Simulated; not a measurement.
MoAs4Si2:
```yaml
crystal:
  lattice:
    - [3.61752, 0.00000, 0.00000]
    - [-1.80876, 3.13286, 0.00000]
    - [0.00000, 0.00000, 46.00000]
  atoms:
    - { symbol: As, position: [0.33333, 0.66667, 0.39211] }
    - { symbol: Si, position: [0.66667, 0.33333, 0.41632] }
    - { symbol: As, position: [0.66667, 0.33333, 0.46751] }
    - { symbol: Mo, position: [0.00000, 0.00000, 0.50000] }
    - { symbol: As, position: [0.66667, 0.33333, 0.53249] }
    - { symbol: Si, position: [0.66667, 0.33333, 0.58368] }
    - { symbol: As, position: [0.33333, 0.66667, 0.60789] }
```
The layer is periodic in x and y and isolated along z.

Relaxed with PBE. Special points in fractions of this cell's reciprocal vectors: Γ (0.000, 0.000, 0.000); M (0.500, 0.000, 0.000); K (0.333, 0.333, 0.000).

Problem. List the band energies nearest the valence-band maximum at these points for the unnamed program at the PBE with spin–orbit coupling level (PAW).

Solution. In eV from the valence-band maximum; about four levels below and three above (degenerate sets whole), none deeper than 8.9 eV; points with the same levels are listed once.

| k | below | above |
|---|---|---|
| Γ | -0.68 -0.68 -0.28 -0.28 | 2.28 2.28 2.29 2.29 |
| M | -0.94 -0.94 -0.72 -0.72 | 1.19 1.19 1.25 1.25 |
| K | -1.84 -1.83 -0.18 0.00 | 0.50 0.52 0.86 |

Space group P-6m2 (MA2Z4 (prismatic core, outer Z over the empty site)-type). The layer was typed in or built on a layer type; whether it exists free-standing was not checked. The PBE relaxation kept the symmetry of its start; its stability against distortions is not shown here. No spin polarisation was allowed.

Potentials: the later of the program's two PAW sets.
